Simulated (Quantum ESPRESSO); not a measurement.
Field gradients of CaZrF6 from the PAW reconstruction of the field gradient on a scalar-relativistic PBE ground state (a modified build of Quantum ESPRESSO, JTH datasets), 22.5 Ha, k-mesh 5×5×5 through Γ:

```
CaZrF6
1.0
    0.00000     4.26835     4.26835
    4.26835     0.00000     4.26835
    4.26835     4.26835     0.00000
Ca Zr F
1 1 6
Cartesian
  4.26835   4.26835   4.26835
  0.00000   0.00000   0.00000
  2.01628   4.26835   4.26835
  6.52042   4.26835   4.26835
  4.26835   2.01628   4.26835
  4.26835   6.52042   4.26835
  4.26835   4.26835   2.01628
  4.26835   4.26835   6.52042
```
The cell comes from the Materials Project (a computed structure). It is CaZrF6 in Fm-3m; whether this form has been observed was not checked. Stability against distortions was not tested. The run has no spin polarisation.

Vzz is the sum of three terms, each taken along its main axis: the smooth valence density, the ions (nucleus and frozen core) with the augmentation charges of all other spheres, and the all-electron minus smooth density in the atom's own sphere. The split hangs on the datasets.  Cores are frozen. Against all-electron runs on small test molecules, this scheme's |Vzz| missed by −6 to +4 % (−29 % in KF) on F.

```
site                        smooth valence density  ions and other spheres  own sphere  Vzz (a.u.)
--------------------------  ----------------------  ----------------------  ----------  ----------
F (atoms 3, 4, 5, 6, 7, 8)                  -0.634                   0.729         [?]         [?]
```

Task: Fill in the missing entries.

Result: 
- F (atoms 3, 4, 5, 6, 7, 8), own sphere: 0.333
- F (atoms 3, 4, 5, 6, 7, 8), Vzz (a.u.): 0.429
